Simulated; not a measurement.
# Defects and dopants in GdB2Rh3

Calculated with a plane-wave PAW code (scalar-relativistic, PAW set soft_2), not measured. The host crystal, relaxed (Kohn–Sham gap 0.00 eV):

```
Gd B Rh
1.0
     5.42181    0.00000    0.00000
    -2.71091    4.69543    0.00000
     0.00000    0.00000    3.15047
Gd B Rh
1 2 3
Direct
  0.00000 0.00000 0.00000
  0.33333 0.66667 0.00000
  0.66667 0.33333 0.00000
  0.50000 0.00000 0.50000
  0.50000 0.50000 0.50000
  0.00000 0.50000 0.50000
```

Atoms are relaxed in small periodic supercells at the host's cell. Formation energies are those of the neutral defect, with atoms from and to the elements' standard states and no corrections; they are left out where an element with a U changes, an open 4f shell is known to end too high at times, atoms moved far or the cell holds a carrier in a band. Distances are those to the atoms of the nearest element, out to 1.25 times the shortest (mean and range); atoms of other elements can lie among them. They are left out where the atom moved off its site or the cell is too small to hold the shell. Moments under 0.05 μB aren't shown.

| defect | method | host atoms | formation energy (eV) | nearest element, host → defect (Å) | notes |
| --- | --- | --- | --- | --- | --- |
| Na on a B site | PBE | 18 | – | 6 Rh: 2.22 → 2.53 | b c |
| Ba on a Rh site | PBE | 18 | – | 4 B: 2.22 → 2.73 | a b |
| Rh vacancy | PBE | 18 | 2.79 | 4 B: 2.22 → 2.23 | c |

Notes: a, atoms kept the symmetry of the start, so a distorted state could lie lower; b, most atoms moved far, the host may distort by itself; c, one start alone.

Caveats: Gd without a U keeps its half-filled shell, but its 4f levels lie too near the Fermi level; open f or d shells may hold a state above the lowest; small cells.

Wall time of the runs, where recorded: PBE single point (3 runs, 18 atoms), 14 to 26 s each; PBE cell relaxation (3 runs, 6 atoms), 25 to 47 s each; PBE relaxation (3 runs, 17 to 18 atoms), 3.7 to 10 min each. They ran on 8 threads of various Arm Neoverse processors. Launch command: `dft run input.yaml --threads 8 --pin off --max-ram 14336MiB --backend cpu --events-out ev --progress --plain --runs-dir out`. Each time covers all that its run computed. The machines were shared with other jobs. The program was a development build.
